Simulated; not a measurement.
ZnO in space group P6_3mc (No. 186; Zn on 2a, Zn on 2b, O on 2a, O on 2b) at seven volumes, the unnamed program at the PBEsol level (PAW), shape and atoms relaxed at each. One row is withheld.

| V (Å³/atom) | P (GPa) | gap on the k-mesh (eV) |
|---|---|---|
| 10.711 | 16.87 | 0.77 |
| 11.064 | ? | ? |
| 11.417 | 4.73 | 0.69 |
| 11.770 | 0.01 | 0.65 |
| 12.123 | -4.01 | 0.61 |
| 12.476 | -7.42 | 0.57 |
| 12.829 | -10.32 | 0.53 |

Problem. Fit the shown pressures and predict the withheld one.

Solution. Third-order Birch–Murnaghan: P = (3/2)B₀(x^(7/2) − x^(5/2))[1 + (3/4)(B′ − 4)(x − 1)] with x = (V₀/V)^(2/3). Least squares on the six rows gives V₀ = 11.771 Å³/atom, B₀ = 145.0 GPa, B′ = 4.44. At V = 11.064, x = 1.0422 and P = 10.31 GPa. The run itself gave 10.30 GPa.

Problem. Do the same for the gap.

Solution. A parabola in y = ln(V/V₀) gives E_g = 0.65 + (-1.3)y + (-1)y² eV; at y = -0.0619 that is 0.73 eV. The run gave 0.73 eV.

The cell is a constructed one: a structure type filled with these elements. Its sites differ from those of the usual phase in this space group: another stacking or structure type. The PBEsol relaxation kept the symmetry of its start; its stability against distortions is not shown here.

Potentials: the later of the program's two PAW sets.
